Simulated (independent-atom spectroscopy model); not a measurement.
Cs₂LiCeF₆: ion backscattering

Material: Cs₂LiCeF₆, density 4.635 g/cm³ (from a DFT-relaxed cell). Simulated ion backscattering from a thin film (Rutherford cross sections with L'Ecuyer screening, mean atomic weights, no energy loss or resonances); ideal resolution, and atoms about as light as the ion give no peak.

Conditions: 0.1 MeV ¹H ions, scattering angle 150°.

```
energy (keV)  assignment  relative intensity  kinematic factor  cross section (b/sr)
        57.9          Li                0.16            0.5794                  1.29
        82.0           F                 8.8            0.8203                  11.9
        97.2          Cs               100.0            0.9721                   404
        97.4          Ce                55.1            0.9735                   445
```

Q: How do the shares of the listed intensity compare with the atomic fractions?

A: Cs: 60.9 % of the intensity, 20.0 % of the atoms; Ce: 33.6 % of the intensity, 10.0 % of the atoms; F: 5.4 % of the intensity, 60.0 % of the atoms; Li: 0.1 % of the intensity, 10.0 % of the atoms. The Rutherford cross section grows roughly as Z².
